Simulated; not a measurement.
A starting guess for Eu:

```yaml
crystal:
  lattice:
    - [-2.30500, 2.30500, 2.30500]
    - [2.30500, -2.30500, 2.30500]
    - [2.30500, 2.30500, -2.30500]
  atoms:
    - { symbol: Eu, position: [0.00000, 0.00000, 0.00000], spin: 7.0 }
```

Task: What pressure does r²SCAN+D4 (plane waves, PAW) find here?

Result: -1.3 GPa.

Task: Cell and atoms are relaxed under the start's symmetry. What changes?

Result: The volume shrinks by 10.5 % and the energy changes by -24 meV/atom; space group Im-3m. Structure at the end of this first relaxation, on a coarse k-mesh:
```yaml
crystal:
  lattice:
    - [-2.22158, 2.22158, 2.22158]
    - [2.22158, -2.22158, 2.22158]
    - [2.22158, 2.22158, -2.22158]
  atoms:
    - { symbol: Eu, position: [0.00000, 0.00000, 0.00000] }
```

The cell was relaxed with r²SCAN+D4 under the symmetry of its start. The runs shown start from the moments given; the last run of the workflow is ferromagnetic, chosen from 3 collinear starts compared on coarse meshes (ties went to the first, and starts can fall back to one state), not a proven ground state. Textbook magnetic order: helical. Caveat: open 4f shells can settle in a state that is not the lowest. No Hubbard U is applied. The pairwise dispersion correction was not fitted to metals. Spin–orbit coupling is left out wherever it is not named.

Potentials: the earlier of the program's two PAW sets. The files were generated under PBE; for other functionals the program regenerates the frozen cores, and for LDA and PBEsol the local potential too.
